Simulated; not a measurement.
An input (plane waves, PAW) for RaSe in the NiAs-type structure that has something wrong with it:

```yaml
crystal:
  lattice:
    - [4.656894585879, 2.886752898315e-11, 0.0]
    - [-2.328447292965, 4.032989014103, 0.0]
    - [0.0, 0.0, 8.192499287]
  atoms:
    - { symbol: Xx, position: [0.0, 0.0, 0.0] }
    - { symbol: Ra, position: [0.0, 0.0, 0.5] }
    - { symbol: Se, position: [0.3333333333333, 0.6666666666667, 0.25] }
    - { symbol: Se, position: [0.6666666666667, 0.3333333333333, 0.75] }
basis:
  ecutwfc: 600
  ecutrho_ratio: 5
kpoints:
  mp_grid: { grid: [6, 6, 4] }
hamiltonian:
  xc: pbesol
scf:
  occupations: { method: gaussian, width: 0.05 }
  max_iter: 100
output:
  forces: true
  stress: true
```

Launched as:
```sh
dft run input.yaml --threads 4 --pin off --max-ram 4096MiB --backend cpu --events-out ev --progress --plain --runs-dir out
```

Question: What is wrong with it?

Answer: An unknown element. Against the sound input: crystal.atoms[0].symbol: "Ra" → "Xx" (the cap on iterations is only a precaution).

What the program printed:

```
Error: YAML parse error: error: line 7 column 17: `Xx` is not an element symbol (H … Og, case-exact)
```

The input was refused before any iteration. Cost: 0.04 s on 4 threads of AMD EPYC 7R43 64-Core Processor (Zen 3) (shared host), peak memory 0.026 GiB. The run before the change (PBEsol, 600 eV, 6×6×4 mesh) gave:

```tsv
run	P (GPa)	gap on the mesh (eV)	cell moment (μB)	largest force component (eV/Å)
sound	0.0	2.11	–	0.000
```

This is a trial structure: the heavier alkaline earths' oxides and chalcogenides take the rock-salt structure.

Of that run: Semilocal functionals underestimate band gaps, commonly by a third or more.
